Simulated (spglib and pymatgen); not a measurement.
```cif
data_Au4In8
_chemical_formula_sum 'In8 Au4'
_space_group_name_H-M_alt 'Fm-3m'
_space_group_IT_number 225
_space_group_name_Hall '-F 4 2 3'
_cell_length_a 6.57598
_cell_length_b 6.57598
_cell_length_c 6.57598
_cell_angle_alpha 90.000
_cell_angle_beta 90.000
_cell_angle_gamma 90.000
loop_
_atom_site_label
_atom_site_type_symbol
_atom_site_symmetry_multiplicity
_atom_site_Wyckoff_symbol
_atom_site_fract_x
_atom_site_fract_y
_atom_site_fract_z
_atom_site_occupancy
In1 In 8 c 0.25000 0.25000 0.25000 1
Au1 Au 4 a 0.00000 0.00000 0.00000 1
```

Question: How many optical modes are there at Γ, of which symmetry, and which show in IR and Raman spectra?

Answer: Point group m-3m, 3 atoms in the primitive cell, 9 modes. Γ = T2g + 2T1u. Acoustic: T1u. IR active: T1u. Raman active: T2g. Silent: none. (Labels as in phonopy's character tables, standard setting.)

Coordinates from mp-22154 of the Materials Project (computed, not measured). Worked out with spglib and pymatgen to 0.01 Å.
